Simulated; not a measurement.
MgSe:
```
CELL_PARAMETERS angstrom
      0.00000     2.97349     2.97349
      2.97349     0.00000     2.97349
      2.97349     2.97349     0.00000
ATOMIC_POSITIONS crystal
  Mg 0.00000 0.00000 0.00000
  Se 0.75000 0.75000 0.75000
```

Relaxed with r²SCAN.

### Question
Give charges and volumes of the independent atoms from Bader basins, DFT-r²SCAN with PAW potentials.

### Answer


| atom | Bader charge (e) | Bader volume (Å³) |
|---|---|---|
| Mg1 | +1.65 | 6.8 |
| Se2 | -1.65 | 45.7 |

Space group F-43m (zinc blende). The first step of the workflow began from a Materials Project structure, measured or hypothetical; the Crystallography Open Database copy checked does not list it. COD files the formula under space group No. 225, so this cell is another polymorph or a model. Its standing as an ambient phase is unchecked. The cell was relaxed with r²SCAN under the symmetry of its start; whether a distortion lowers the energy is not shown.

Potentials: the later of the program's two PAW sets.
